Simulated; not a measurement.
VN (rock salt)

```xyz
2
Lattice="0.0000 2.0514 2.0514 2.0514 0.0000 2.0514 2.0514 2.0514 0.0000" Properties=species:S:1:pos:R:3 pbc="T T T"
N      0.0000     0.0000     0.0000
V      2.0514     2.0514     2.0514
```

Scan: atom 1 (N, nearest neighbour V at 2.051 Å; its periodic images, 2.9 Å or more away, move with it) is displaced towards the nearest neighbour, direction (0.000, 0.000, 1.000) in Cartesian axes, by s. The other atoms stay.

Method: r2SCAN (plane waves to 500 eV, PAW, scalar-relativistic). k mesh 16×16×16 (Γ-centred), Fermi-Dirac smearing 0.05 eV. The energy includes the smearing's −TS. Stress and pressure are positive under compression. Left out: 2 of 11 points, with atoms too close for the PAW data. With partly filled bands, energies and forces of such displacements shift with the k mesh and the smearing. On this mesh the relaxed cell isn't quite at rest: it carries a pressure of -0.7 GPa (compression positive) at the zero of the scan. Relaxed VN ends ferromagnetic. VN was relaxed with its symmetry unable to fall. The magnetic order is the one the run started from; other orders were not tried. ΔE is measured from the undisplaced structure.

| s (Å) | P (GPa) | ΔE (meV/cell) |
|---|---|---|
| -0.328 | 19.5 | ___ |
| -0.246 | 10.2 | ___ |
| -0.164 | 3.9 | 90 |
| -0.082 | 0.4 | ___ |
| 0.000 | -0.7 | 0 |
| 0.082 | 0.4 | ___ |
| 0.164 | 3.9 | 90 |
| 0.246 | 10.2 | ___ |
| 0.328 | 19.5 | ___ |

Fill in the missing entries.


- -0.328, ΔE (meV/cell): 471
- -0.246, ΔE (meV/cell): 231
- -0.082, ΔE (meV/cell): 20
- 0.082, ΔE (meV/cell): 20
- 0.246, ΔE (meV/cell): 231
- 0.328, ΔE (meV/cell): 471

(For displaced atoms, the force is minus the slope of the energy, and its curvature is a force constant, which sets phonon frequencies.)
